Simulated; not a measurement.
AlZnInO4:
```
CELL_PARAMETERS angstrom
      1.64611     0.95038     8.64035
     -1.64611     0.95038     8.64035
      0.00000    -1.90077     8.64035
ATOMIC_POSITIONS crystal
  In 0.99547 0.99547 0.99547
  Al 0.21288 0.21288 0.21288
  Zn 0.78167 0.78167 0.78167
  O  0.13959 0.13959 0.13959
  O  0.87960 0.87960 0.87960
  O  0.28596 0.28596 0.28596
  O  0.70484 0.70484 0.70484
```

Relaxed with PBE. Special points in fractions of this cell's reciprocal vectors: Γ (0.000, 0.000, 0.000); T (0.500, 0.500, 0.500); H2 (0.825, 0.175, 0.500); H0 (0.500, -0.175, 0.175); L (0.500, 0.000, 0.000); S0 (0.337, -0.337, 0.000); S2 (0.663, 0.000, 0.337); F (0.500, 0.000, 0.500).

**Question.** List the band energies nearest the valence-band maximum at these points for plane-wave PAW PBE.

**Answer.** In eV from the valence-band maximum; about four levels below and three above (degenerate sets whole), none deeper than 8.9 eV; points with the same levels are listed once.

| k | below | above |
|---|---|---|
| Γ | -0.73 -0.73 -0.44 -0.01 -0.01 | 1.77 4.84 5.39 |
| T | -0.77 -0.77 0.00 0.00 | 2.77 3.57 6.17 |
| H2 | -1.61 -1.29 -0.99 -0.26 | 6.43 7.77 8.02 |
| L | -1.36 -0.99 -0.55 -0.22 | 5.40 6.44 6.92 |
| S0 | -1.62 -1.26 -1.01 -0.26 | 6.44 7.78 8.03 |
| F | -1.27 -1.08 -0.73 -0.40 | 5.48 6.50 6.78 |

Space group R3m. The cell is a constructed one: a structure type filled with these elements; neither database checked (COD, Materials Project) lists it. Its standing as an ambient phase is unchecked. The cell was relaxed with PBE under the symmetry of its start; whether a distortion lowers the energy is not shown. Scalar-relativistic: spin–orbit coupling is off unless named, which matters more the heavier the elements.

Potentials: the earlier of the program's two PAW sets.
